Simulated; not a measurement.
A run. Input:

Input:
```yaml
crystal:
  lattice:
    - [10.7902333271, 0.0, 0.0]
    - [0.0, 3.6658570872, 0.0]
    - [0.0, 0.0, 4.4610713935]
  atoms:
    - { symbol: Ge, position: [0.8740013428, 0.25, 0.3647093574] }
    - { symbol: Ge, position: [0.1259986572, 0.75, 0.6352906426] }
    - { symbol: Ge, position: [0.6259986572, 0.75, 0.8647093574] }
    - { symbol: Ge, position: [0.3740013428, 0.25, 0.1352906426] }
    - { symbol: S, position: [0.6530528596, 0.25, 0.5030660413] }
    - { symbol: S, position: [0.3469471404, 0.75, 0.4969339587] }
    - { symbol: S, position: [0.8469471404, 0.75, 0.0030660413] }
    - { symbol: S, position: [0.1530528596, 0.25, 0.9969339587] }
kpoints:
  mp_grid: { grid: [3, 8, 6] }
basis: { xc_grid: 2 }
hamiltonian:
  xc: pbe
  pseudopotentials: { paw: { folder: ./paw }, kind: paw }
scf:
  occupations: { method: gaussian, width: 0.01 }
relax:
  f_tol: 0.01
  max_steps: 60
  cell: { stress_tol: 0.008 }
output: { eigenvalues: true }
```

Output (shortened):

```
Pseudopotential: Ge, paw, valence charge 14
Pseudopotential: S, paw, valence charge 6
Functional definition: PBE
Crystal: 8 atoms, lattice volume = 176.460 Å³
Basis set: ecut = 420 eV, 3467 PW (Γ), exchange–correlation on 150×50×60 points (8 copies of the dense FFT grid, shifted against one another)
Bands: 48, of which v1, the nominal top of the filled ones, is band 40 counted from 1 (39 counted from 0)
Symmetry: 8 space group operations
Space group: Pnma (ITA 62), of the structure as read, at distance tolerance 5.6e-5 Å
k-points: 40 of 144
SCF 1 converged in 8 iterations: F = -20790.352136 eV  dr2 = 7.58e-8
relax step   1: F+E_penalty+E_count = -20790.35213589 eV  Δ(F+E_penalty+E_count) = +0.000e0 eV  max|allowed force component| = 2.244e-3 eV/Å  Δτ_max = 0.0000 Å  P = -0.005 GPa  Ω = 176.460 Å³  (8 SCF iters, dr2 threshold 1.00e-7 eV, accepted)
Crystal: 8 atoms, lattice volume = 176.379 Å³
SCF 2 converged in 7 iterations: F = -20790.352150 eV  dr2 = 1.76e-11
relax step   2: F+E_penalty+E_count = -20790.35214974 eV  Δ(F+E_penalty+E_count) = -1.384e-5 eV  max|allowed force component| = 1.628e-3 eV/Å  Δτ_max = 0.0023 Å  P = +0.001 GPa  Ω = 176.379 Å³  energy of the carried Pulay correction = +1.158e-5 eV  (7 SCF …
Crystal: 8 atoms, lattice volume = 176.393 Å³
SCF 3 converged in 5 iterations: F = -20790.352151 eV  dr2 = 4.28e-10
relax step   3: F+E_penalty+E_count = -20790.35215114 eV  Δ(F+E_penalty+E_count) = -1.401e-6 eV  max|allowed force component| = 6.809e-4 eV/Å  Δτ_max = 0.0010 Å  P = +0.004 GPa  Ω = 176.393 Å³  energy of the carried Pulay correction = +9.569e-6 eV  (5 SCF …
Crystal: 8 atoms, lattice volume = 176.398 Å³
SCF 4 converged in 6 iterations: F = -20790.352152 eV  dr2 = 4.38e-11
relax step   4: F+E_penalty+E_count = -20790.35215229 eV  Δ(F+E_penalty+E_count) = -1.156e-6 eV  max|allowed force component| = 1.173e-3 eV/Å  Δτ_max = 0.0008 Å  P = -0.006 GPa  Ω = 176.398 Å³  energy of the carried Pulay correction = +8.964e-6 eV  (6 SCF …
Crystal: 8 atoms, lattice volume = 176.374 Å³
SCF 5 converged in 5 iterations: F = -20790.352157 eV  dr2 = 8.24e-11
relax step   5: F+E_penalty+E_count = -20790.35215666 eV  Δ(F+E_penalty+E_count) = -4.370e-6 eV  max|allowed force component| = 5.702e-4 eV/Å  Δτ_max = 0.0004 Å  P = +0.003 GPa  Ω = 176.374 Å³  energy of the carried Pulay correction = +1.237e-5 eV  (5 SCF …
Crystal: 8 atoms, lattice volume = 176.374 Å³
SCF 6 converged in 6 iterations: F = -20790.352146 eV  dr2 = 2.88e-13
relax step   6: F+E_penalty+E_count = -20790.35214622 eV  Δ(F+E_penalty+E_count) = +1.044e-5 eV  max|allowed force component| = 5.723e-4 eV/Å  Δτ_max = 0.0000 Å  P = +0.003 GPa  Ω = 176.374 Å³  stress off target by 4.32e-3 GPa  SCF on the basis re-selected at …
SCF converged after 6 iterations
Stability not checked: this state was not tested for a lower state beside it, because too few of the mixer's solves of this state at the end of the SCF gave a …
Free energy (F): -20790.352146 eV
Harris-Foulkes:  -20790.352146 eV  (|F-HF|=3.64e-12)
Internal energy: -20790.352146 eV  (E = F + TS)
E sigma→0 (E₀):  -20790.352146 eV
Fermi energy:    7.283089 eV
--- Per-component energies (eV) ---
  E_band       = -666.156384
  E_kinetic    = 782.841319
  E_local      = -9704.798056  (includes V_loc(G=0)·N_el)
  E_nonlocal   = 989.239444
  E_hartree    = 4507.611890
  E_xc         = -641.508502
  E_vxc        = -588.715173  (∫ρ·V_xc dr)
  E_paw        = -10462.426258  (= ΣΔE_a)
  E_vpaw       = -1159.947750  (= ΣTr[D̂ρ^β])
  E_aug_tail   = 0.000061  (compensation charges beyond the density's cutoff)
  E_ewald      = -6261.312045
  E_smearing   =  0.000000  (= −TS)
  E_closure    = 0.000000  (closes the sum)
  Σ components = -20790.352146   (vs F -20790.352146, Δ=0.00e0)
--- Forces (eV/Å), atoms counted from 1 ---
  atom   1  Ge     0.00046556     0.00000000     0.00056194
  atom   2  Ge    -0.00046556     0.00000000    -0.00056194
  atom   3  Ge    -0.00046556     0.00000000     0.00056194
  atom   4  Ge     0.00046556     0.00000000    -0.00056194
  atom   5  S     -0.00000776     0.00000000    -0.00057233
  atom   6  S      0.00000776     0.00000000     0.00057233
  atom   7  S      0.00000776     0.00000000    -0.00057233
  atom   8  S     -0.00000776     0.00000000     0.00057233
  max |Σ_I F_I| component: 1.63e-19 eV/Å
--- Stress (GPa, compression-positive) ---
        0.002061       0.000000       0.000000
        0.000000       0.001361       0.000000
        0.000000       0.000000       0.004317
  P = ⅓ Tr σ = 0.0026 GPa (0.026 kbar)
--- Band table (eV; the first three rows and the last of 40) ---
  k-point 0: bands = ["-17.7325", "-17.7307", "-17.7261", "-17.7249", "-17.7235", "-17.7227", "-17.7214", "-17.7207", "-17.6908", "-17.6899", "-17.6840", "-17.6832", "-17.6827", "-17.6795", "-17.6729", "-17.6696", "-17.6655", "-17.6639", "-17.6612", …
  k-point 1: bands = ["-17.7320", "-17.7303", "-17.7265", "-17.7253", "-17.7236", "-17.7225", "-17.7218", "-17.7208", "-17.6899", "-17.6891", "-17.6841", "-17.6834", "-17.6825", "-17.6797", "-17.6727", "-17.6698", "-17.6653", "-17.6637", "-17.6615", …
  k-point 2: bands = ["-17.7308", "-17.7292", "-17.7275", "-17.7263", "-17.7236", "-17.7226", "-17.7223", "-17.7213", "-17.6878", "-17.6873", "-17.6845", "-17.6840", "-17.6820", "-17.6803", "-17.6721", "-17.6704", "-17.6645", "-17.6632", "-17.6623", …
  k-point 39: bands = ["-17.7313", "-17.7313", "-17.7309", "-17.7309", "-17.7164", "-17.7164", "-17.7162", "-17.7162", "-17.6879", "-17.6879", "-17.6864", "-17.6864", "-17.6812", "-17.6812", "-17.6790", "-17.6790", "-17.6583", "-17.6583", "-17.6575", …
--- Relaxed structure (5 steps of the walk, 5 accepted, 1 SCFs on fresh bases) ---
  F+E_penalty+E_count = -20790.35214622 eV   max|allowed force component| = 5.723e-4 eV/Å   (the final SCF, on the basis selected at the relaxed cell)
  cell:  # Å, volume = 176.3743 Å³
    - [10.790762013997877, 0.0, 4.1008512612426226e-19]
    - [0.0, 3.6665933286002095, 0.0]
    - [1.6954397273858243e-19, 0.0, 4.45779858259]
  atoms:
    - { symbol: Ge, position: [0.8739319579994107, 0.25000000000000006, 0.36518126835157233] }
    - { symbol: Ge, position: [0.12606804200058924, 0.7500000000000001, 0.6348187316484276] }
    - { symbol: Ge, position: [0.6260680420005893, 0.7500000000000001, 0.8651812683515724] }
    - { symbol: Ge, position: [0.3739319579994108, 0.25000000000000006, 0.13481873164842756] }
    - { symbol: S, position: [0.6530100277043086, 0.25000000000000006, 0.5031660323972053] }
    - { symbol: S, position: [0.34698997229569134, 0.7500000000000001, 0.49683396760279475] }
    - { symbol: S, position: [0.8469899722956913, 0.7500000000000001, 0.003166032397205316] }
    - { symbol: S, position: [0.15301002770430863, 0.25000000000000006, 0.9968339676027947] }
```

Cost: around 3 core-minutes (rough) on shared cores.

Symmetry was held in the PBE relaxation. A crystal of weakly bound layers computed without a dispersion correction: the cell and the soft elastic constants depend strongly on that. Spin–orbit coupling is left out wherever it is not named.

Potentials: the earlier of the program's two PAW sets.

The program is a plane-wave DFT code.
